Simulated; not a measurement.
Al2Se3:
```xyz
10
Lattice="5.9764 3.4209 0.0000 -5.9764 3.4209 0.0000 -3.8302 0.0000 6.3686" Properties=species:S:1:pos:R:3 pbc="T T T"
Al    -3.8269     2.7615     5.5448
Al    -1.9118     4.0803     2.3605
Al     0.1971     2.9803     5.6267
Al     2.1122     3.8615     2.4424
Se    -0.0327     0.6125     0.0837
Se    -1.9477     6.2293     3.2680
Se    -5.8253     4.0122     6.2739
Se    -3.9102     2.8296     3.0896
Se    -1.8860     4.0386     6.3532
Se     0.0290     2.8032     3.1689
```

Relaxed with PBE. Special points in fractions of this cell's reciprocal vectors: Γ (0.000, 0.000, 0.000); C (0.362, 0.362, 0.000); C2 (-0.362, 0.638, 0.000); Y2 (-0.500, 0.500, 0.000); M2 (-0.500, 0.500, 0.500); D (-0.269, 0.731, 0.500); D2 (0.269, 0.269, 0.500); A (0.000, 0.000, 0.500); L2 (0.000, 0.500, 0.500); V2 (0.000, 0.500, 0.000).

**Question.** List the band energies nearest the valence-band maximum at these points for plane-wave PAW PBE.

**Answer.** In eV from the valence-band maximum; about four levels below and three above (degenerate sets whole), none deeper than 8.9 eV; points with the same levels are listed once.

```
k                     below                above
--  -----------------------  -------------------
Γ   -1.10 -0.85 -0.63 -0.02       1.80 2.42 2.88
C   -1.47 -1.22 -1.09 -0.17       2.37 2.59 2.75
Y2  -1.73 -1.40 -1.35 -0.19       2.62 2.87 3.28
M2  -1.39 -1.39 -0.56 -0.56  2.49 2.49 3.25 3.25
D   -1.34 -1.34 -0.63 -0.63  2.67 2.67 3.02 3.02
A   -1.19 -1.19 -0.67 -0.67  2.98 2.98 3.25 3.25
L2  -1.52 -1.10 -0.87 -0.56       2.54 2.93 3.42
V2  -1.37 -1.33 -1.16 -0.09       2.45 2.58 3.17
```

Space group Cc. The first step of the workflow began from a Materials Project structure, measured or hypothetical; the Crystallography Open Database files this formula in space group No. 9, but the cells were not matched. Its standing as an ambient phase is unchecked. The cell was relaxed with PBE under the symmetry of its start; its stability against distortions is not shown here. Spin–orbit coupling is left out wherever it is not named.

Potentials: the earlier of the program's two PAW sets.
